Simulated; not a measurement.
One crystal and one scan (energy against volume) at two levels, PBE (plane waves to 420 eV, PAW, scalar-relativistic) and r2SCAN (plane waves to 500 eV, PAW, scalar-relativistic), each from its own relaxed cell and on its own mesh.

The crystal is FeCo (CsCl type); the cell is scaled evenly about its relaxed volume V₀.

The energy includes the smearing's −TS. FeCo was relaxed with its symmetry unable to fall. Relaxed FeCo ends ferromagnetic. The magnetic order is the one the run started from; other orders were not tried. (PBE) Relaxed FeCo ends ferromagnetic. (r2SCAN) Relaxed FeCo ends ferromagnetic. Both scans cover V/V₀ from 0.900 to 1.100.

```csv
quantity,run 1,run 2
Lattice constant a (Å),2.839,2.845
Magnetic moment of the relaxed cell (μB/cell),4.83,4.54
Pressure at the smallest volume (GPa),26.3,25.8
Energy cost of the largest compression (meV/atom),85,83
Energy cost of the largest expansion (meV/atom),60,58
Bulk modulus B₀ (third-order Birch-Murnaghan fit) (GPa),199.3,191.4
Pressure derivative B₀′ (fit),4.3,4.6
Pressure for 5 % compression (fit) (GPa),11.4,11.0
```

Which run is which level?

Run 2 is PBE, run 1 is r2SCAN. PBE gives the higher value for: lattice constant a; pressure derivative B₀′. PBE gives the lower value for: magnetic moment of the relaxed cell; pressure at the smallest volume; bulk modulus B₀; pressure for 5 % compression.

(A scan under strain: stresses follow from slopes of the energy per volume, elastic moduli from its curvatures.)
